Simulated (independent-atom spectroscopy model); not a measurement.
X-ray fluorescence of Sc₇CBr₁₂

Material: Sc₇CBr₁₂, density 4.206 g/cm³ (from a DFT-relaxed cell). Simulated primary fluorescence of a thick homogeneous sample (Sherman equation, xraylib cascade cross sections); no secondary enhancement or detector response. Only a fixed set of main lines is modelled (Kα, Kβ; from Sc Lℓ, Lη, Lα, Lβ1-4,6,15, Lγ1-3; from Gd Mα and Mβ, which are rough), and Siegbahn partners within 80 eV are merged at their weighted mean. Lines under 1 keV or 0.3 % are left out.

Input settings:

```yaml
task: "xrf"
elements: ["Sc", "C", "Br"]
counts: [7, 1, 12]
density: 4.206   # g/cm^3
photon_energy: 22.163   # keV
incidence_angle: 60   # deg
take_off_angle: 40   # deg
```

Conditions: 22.163 keV photons, incidence 60°, take-off 40° from the surface.

```tsv
energy (keV)	assignment	relative intensity	depth (μm)
4.089	Sc Kα1,2	0.37	3.3
11.908	Br Kα1,2	100.0	25
13.290	Br Kβ1,3	18.1	29
13.469	Br Kβ2	1.4	30
```

The depth is the 1/e sampling depth of each line in this geometry.

Question: How do the shares of the listed intensity compare with the atomic fractions?

Answer: Br: 99.7 % of the intensity, 60.0 % of the atoms; Sc: 0.3 % of the intensity, 35.0 % of the atoms. Excitation, fluorescence yield and absorption in the matrix differ from line to line. No peak is listed for C (not excited, outside the range or under the cut).
